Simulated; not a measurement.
Bi2Pd:
```
Bi2Pd
1.0
    3.26252     0.00000     0.00000
    0.00000     3.26252     0.00000
    0.00000     0.00000    34.00000
Pd Bi
1 2
Direct
  0.00000   0.00000   0.50000
  0.50000   0.50000   0.44559
  0.50000   0.50000   0.55441
```
Free-standing layer in the xy plane with vacuum along z and no interaction between images.

Relaxed with r²SCAN+D4. Special points in fractions of this cell's reciprocal vectors: M (0.500, 0.500, 0.000); Γ (0.000, 0.000, 0.000); X (0.000, 0.500, 0.000).

### Question
List the band energies nearest the Fermi level at these points for DFT-r²SCAN+D4 with PAW potentials.

### Answer
In eV from the Fermi level; about four levels below and three above (degenerate sets whole), none deeper than 8.9 eV; … stands for higher levels left out; points with the same levels are listed once.

```json
[
 {"k": "M", "below": "-3.20 -2.09 -0.51 -0.51", "above": "2.00 2.16 …"},
 {"k": "Γ", "below": "-3.37 -3.37 -3.02 -2.70 -2.14", "above": "2.74 2.74 2.83"},
 {"k": "X", "below": "-3.47 -3.04 -2.79 -1.91", "above": "1.64 2.50 …"}
]
```

Space group P4/mmm. The layer was typed in or built on a layer type; whether it exists free-standing was not checked. Symmetry was held in the r²SCAN+D4 relaxation; whether a distortion lowers the energy is not shown. No spin polarisation was allowed. The pairwise dispersion correction was not fitted to metals. Scalar-relativistic: spin–orbit coupling is off unless named, which matters more the heavier the elements.

Potentials: the later of the program's two PAW sets.
